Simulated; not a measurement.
## Fields on a plane of AgI (wurtzite)

```
AgI
1.0
    4.65056     0.00000     0.00000
   -2.32528     4.02751     0.00000
    0.00000     0.00000     7.59680
Ag I
2 2
Cartesian
  2.32528   1.34250   0.00120
  0.00000   2.68500   3.79960
  2.32528   1.34250   4.74832
  0.00000   2.68500   0.94992
```

The slice is a (1 -1 0 0) plane (indices of the conventional cell) through the point (0.333, 0.667, 0.125) (fractional), spanned by u = [110] and v = [001] in vectors of this cell: u (4.65 Å) and v (7.60 Å, at 90° to u). It covers one period; positions are fractions (u, v).

Atoms on it: Ag at (0.00, 0.38); I at (0.00, 0.00).

All values below come from r2SCAN (plane waves to 500 eV, PAW, scalar-relativistic). k mesh 8×8×5. Near the nuclei the fields are pseudised (PAW); where an atom keeps semicore shells as valence, they peak there. AgI was relaxed with its symmetry unable to fall. Spin-orbit coupling is left out, though I is heavy.

```
v \ u  0.00  0.08  0.17  0.25  0.33  0.42  0.50  0.58  0.67  0.75  0.83  0.92
-----  ----  ----  ----  ----  ----  ----  ----  ----  ----  ----  ----  ----
0.90    0.1   0.0  -0.3  -0.6  -0.9  -0.9  -0.9  -0.9  -0.9  -0.6  -0.3   0.0
0.75   -1.4  -1.4  -1.5  -1.5  -1.5  -1.4  -1.3  -1.4  -1.5  -1.5  -1.5  -1.4
0.60   -1.4  -1.5  -1.5  -1.3  -1.1  -1.0  -0.9  -1.0  -1.1  -1.3  -1.5  -1.5
0.45    0.8   0.6  -0.1  -0.7  -0.8  -0.7  -0.7  -0.7  -0.8  -0.7  -0.1   0.6
0.30    0.8   0.6  -0.1  -0.8  -1.2  -1.4  -1.5  -1.4  -1.2  -0.8  -0.1   0.6
0.15   -0.3  -0.4  -0.6  -1.0  -1.4  -1.7  -1.9  -1.7  -1.4  -1.0  -0.6  -0.4
0.00    1.3   1.0   0.1  -0.4  -0.8  -1.1  -1.2  -1.1  -0.8  -0.4   0.1   1.0
```

Values: log₁₀ of the valence density in e/Å³. The scale is logarithmic, as a density can span decades between atoms and voids.

```
v \ u  0.00  0.17  0.33  0.50  0.67  0.83
-----  ----  ----  ----  ----  ----  ----
0.90   0.58  0.69  0.20  0.15  0.20  0.69
0.75   0.22  0.08  0.06  0.10  0.06  0.08
0.60   0.08  0.07  0.44  0.64  0.44  0.07
0.45   0.58  0.28  0.35  0.71  0.35  0.28
0.30   0.59  0.32  0.09  0.14  0.09  0.32
0.15   0.70  0.68  0.21  0.01  0.21  0.68
0.00      x  0.59  0.50  0.08  0.50  0.59
```

Values: electron localisation function (ELF). Points within 0.5 Å of a nucleus are blanked (x), as the pseudised field means little there.
